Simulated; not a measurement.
Problem. Monolayer W$_{2}$NS$_{2}$ (M2XT2 MXene (mixed sites)-type, P3m1 in the vacuum cell, 5 atoms) is relaxed with DFT-PBE with PAW potentials. What in-plane lattice and thickness result?

Solution. a = 3.024 Å; 6.13 Å between the outermost nuclei.

Electronic character: metallic. Work function: 4.17 from the upper, 5.01 eV from the lower vacuum level. Step of the vacuum level across the layer: 0.84 eV. Gap with spin–orbit coupling: none. Highest zone-centre frequency: 543 cm^-1. Dynamical stability at Γ: unstable, down to 38i cm⁻¹.

The layer was typed in or built on a layer type; whether it exists free-standing was not checked. Symmetry was held in the PBE relaxation. The workflow began spin-polarised and lost its moments. As this level gives no gap, phonon frequencies hold no LO–TO term and depend on the k-mesh and smearing (Fermi–Dirac, 0.1 eV here). Spin–orbit coupling is left out wherever it is not named.

Potentials: the later of the program's two PAW sets.
